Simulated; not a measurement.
Unnamed-code input:

Unnamed-code input:
```yaml
crystal:
  lattice:
    - [-2.8106554877, 2.8106554877, 5.6405433705]
    - [2.8106554877, -2.8106554877, 5.6405433705]
    - [2.8106554877, 2.8106554877, -5.6405433705]
  atoms:
    - { symbol: Zn, position: [0.75, 0.25, 0.5] }
    - { symbol: Zn, position: [0.0, 0.0, 0.0] }
    - { symbol: Sn, position: [0.25, 0.75, 0.5] }
    - { symbol: Sn, position: [0.5, 0.5, 0.0] }
    - { symbol: P, position: [0.1005571864, 0.125, 0.4755571864] }
    - { symbol: P, position: [0.6494428136, 0.625, 0.5244428136] }
    - { symbol: P, position: [0.375, 0.8994428136, 0.0244428136] }
    - { symbol: P, position: [0.875, 0.3505571864, 0.9755571864] }
kpoints:
  mp_grid: { grid: [7, 7, 7] }
basis: { xc_grid: 2 }
hamiltonian:
  xc: pbesol
  pseudopotentials: { kind: paw }
scf:
  occupations: { method: gaussian, width: 0.01 }
relax:
  f_tol: 0.002
  max_steps: 60
  cell: { stress_tol: 0.008 }
output: { eigenvalues: true }
```

Output (shortened):

```
Relaxation: its limit of steps is 60 (relax.max_steps)
Pseudopotentials: kind: paw
Pseudopotential: Zn, paw, valence charge 12
Pseudopotential: Sn, paw, valence charge 14
Pseudopotential: P, paw, valence charge 5
Functional definition: PBEsol
Crystal: 8 atoms, lattice volume = 178.236 Å³
Basis set: ecut = 420 eV, 3491 PW (Γ), exchange–correlation on 96×96×96 points (8 copies of the dense FFT grid, shifted against one another)
Bands: 44, of which v1, the nominal top of the filled ones, is band 36 counted from 1 (35 counted from 0)
Symmetry: 8 space group operations
Space group: I-42d (ITA 122), of the structure as read, at distance tolerance 5.6e-5 Å
k-points: 40 of 343 (time reversal used)
PAW frozen core: Zn, regenerated for the run's functional, and the local potential with it
PAW frozen core: Sn, regenerated for the run's functional, and the local potential with it
PAW frozen core: P, regenerated for the run's functional, and the local potential with it
Initial wavefunctions: pseudopotential atomic-orbital guess
Eigensolver: davidson
Functional: x = pbesol(κ = 0.804, μ = 0.12345679012345678), c = pbesol(β = 0.046)
all-band conjugate gradients solve this SCF's bands
SCF 1 converged in 7 iterations: F = -21422.983217 eV  dr2 = 6.92e-8
relax step   1: F+E_penalty+E_count = -21422.98321677 eV  Δ(F+E_penalty+E_count) = +0.000e0 eV  max|allowed force component| = 1.022e-3 eV/Å  Δτ_max = 0.0000 Å  P = +0.012 GPa  Ω = 178.236 Å³  (7 SCF iters, dr2 threshold 1.00e-7 eV, accepted)
density extrapolation: transplant  |δρ|_rms = 2.914e-2 e/Å³  SAD shift = 1.558e-4 e/Å³
Crystal: 8 atoms, lattice volume = 178.266 Å³
Initial density: handed on by an earlier stage of this run
Initial wavefunctions: those handed on with the density
SCF 2 converged in 5 iterations: F = -21422.983208 eV  dr2 = 3.54e-10
relax step   2: F+E_penalty+E_count = -21422.98320791 eV  Δ(F+E_penalty+E_count) = +8.854e-6 eV  max|allowed force component| = 6.484e-4 eV/Å  Δτ_max = 0.0001 Å  P = -0.001 GPa  Ω = 178.266 Å³  energy of the carried Pulay correction = -1.004e-5 eV  (5 SCF …
Crystal: 8 atoms, lattice volume = 178.266 Å³
Initial wavefunctions: pseudopotential atomic-orbital guess (no wavefunctions were taken with the density)
SCF 3 converged in 8 iterations: F = -21422.983216 eV  dr2 = 9.58e-13
relax step   3: F+E_penalty+E_count = -21422.98321568 eV  Δ(F+E_penalty+E_count) = -7.769e-6 eV  max|allowed force component| = 6.502e-4 eV/Å  Δτ_max = 0.0000 Å  P = -0.001 GPa  Ω = 178.266 Å³  stress off target by 1.41e-3 GPa  SCF on the basis re-selected at …
SCF converged after 8 iterations
Free energy (F): -21422.983216 eV
Harris-Foulkes:  -21422.983216 eV  (|F-HF|=0.00e0)
Internal energy: -21422.983216 eV  (E = F + TS)
E sigma→0 (E₀):  -21422.983216 eV
Fermi energy:    7.784103 eV
--- Per-component energies (eV) ---
  E_band       = -200.612059
  E_kinetic    = 917.660056
  E_local      = -6333.235059  (includes V_loc(G=0)·N_el)
  E_nonlocal   = 1301.521176
  E_hartree    = 2993.020039
  E_xc         = -1273.067312
  E_vxc        = -541.084110  (∫ρ·V_xc dr)
  E_paw        = -13928.638281  (= ΣΔE_a)
  E_vpaw       = -1531.513513  (= ΣTr[D̂ρ^β])
  E_aug_tail   = -0.000695  (compensation charges beyond the density's cutoff)
  E_ewald      = -5102.591913
  E_core_change = 2.348774  (= ΣΔE_core)
  E_smearing   =  0.000000  (= −TS)
  E_closure    = 0.000000  (closes the sum)
  Σ components = -21422.983216   (vs F -21422.983216, Δ=0.00e0)
--- Forces (eV/Å), atoms counted from 1 ---
  atom   1  Zn     0.00000000     0.00000000     0.00000000
  atom   2  Zn     0.00000000     0.00000000     0.00000000
  atom   3  Sn     0.00000000     0.00000000     0.00000000
  atom   4  Sn     0.00000000     0.00000000     0.00000000
  atom   5  P      0.00000000     0.00065023     0.00000000
  atom   6  P      0.00000000    -0.00065023     0.00000000
  atom   7  P     -0.00065023     0.00000000     0.00000000
  atom   8  P      0.00065023     0.00000000     0.00000000
  max |Σ_I F_I| component: 3.25e-16 eV/Å
--- Stress (GPa, compression-positive) ---
       -0.001407       0.000000       0.000000
        0.000000      -0.001407       0.000000
        0.000000       0.000000      -0.000007
  P = ⅓ Tr σ = -0.0009 GPa (-0.009 kbar)
  The stress holds the Pulay correction. Without it, at fixed plane waves, as pw.x and ABINIT print it: P = -0.0557 GPa
  The stress includes an estimate of the error left by incomplete SCF convergence (largest component  0.0000 GPa; it does not cover the PAW one-centre terms).
--- Band table (eV; the first three rows and the last of 40) ---
  k-point 0: bands = ["-14.1701", "-14.1692", "-14.1692", "-14.1498", "-14.1373", "-14.1373", "-14.1038", "-14.0994", "-14.0939", "-14.0891", "-5.0618", "-2.6294", "-2.6006", "-2.6006", "-0.5581", "0.4449", "0.4449", "0.4475", "0.5322", "0.5645", "0.6298", …
  k-point 1: bands = ["-14.1714", "-14.1687", "-14.1661", "-14.1506", "-14.1390", "-14.1386", "-14.1026", "-14.0988", "-14.0939", "-14.0894", "-4.9189", "-2.7996", "-2.7524", "-2.6212", "-0.4082", "0.3123", "0.4451", "0.4495", "0.5757", "0.5903", "0.6235", …
  k-point 2: bands = ["-14.1711", "-14.1677", "-14.1614", "-14.1525", "-14.1429", "-14.1419", "-14.0999", "-14.0970", "-14.0942", "-14.0905", "-4.5160", "-3.1718", "-3.0321", "-2.6936", "-0.1309", "0.1849", "0.4440", "0.4530", "0.5828", "0.6033", "0.6139", …
  k-point 39: bands = ["-14.1758", "-14.1746", "-14.1598", "-14.1598", "-14.1325", "-14.1305", "-14.1049", "-14.1044", "-14.0882", "-14.0880", "-4.1345", "-4.1203", "-2.8241", "-2.6278", "0.0193", "0.0223", "0.4677", "0.4799", "0.4848", "0.5251", "0.6321", …
  band table: 44 of 44 bands, residual norms ≤ 1.0e-3 eV
--- Relaxed structure (2 steps of the walk, 2 accepted, 1 SCFs on fresh bases) ---
  F+E_penalty+E_count = -21422.98321568 eV   max|allowed force component| = 6.502e-4 eV/Å   (the final SCF, on the basis selected at the relaxed cell)
to start a new deck from the relaxed geometry:
  cell:  # Å, volume = 178.2657 Å³
    - [-2.8108473631709203, 2.8108473631709203, 5.640702744149568]
    - [2.8108473631709203, -2.8108473631709203, 5.640702744149568]
    - [2.8108473631709203, 2.8108473631709203, -5.640702744149568]
  atoms:
    - { symbol: Zn, position: [0.75, 0.25000000000000006, 0.5] }
    - { symbol: Zn, position: [0.0, 0.0, 0.0] }
    - { symbol: Sn, position: [0.25000000000000006, 0.75, 0.5] }
    - { symbol: Sn, position: [0.5000000000000001, 0.5000000000000001, 0.0] }
    - { symbol: P, position: [0.10053465601017633, 0.12499999999999997, 0.47553465601017636] }
    - { symbol: P, position: [0.6494653439898237, 0.625, 0.5244653439898237] }
    - { symbol: P, position: [0.3750000000000001, 0.8994653439898237, 0.02446534398982364] }
    - { symbol: P, position: [0.8750000000000002, 0.3505346560101764, 0.9755346560101765] }
```

Cost: about 2.0 core-minutes (a rough figure) on shared cores.

The PBEsol relaxation kept the symmetry of its start. Scalar-relativistic: spin–orbit coupling is off unless named, which matters more the heavier the elements.

Potentials: the later of the program's two PAW sets.

The unnamed code is a plane-wave DFT program.
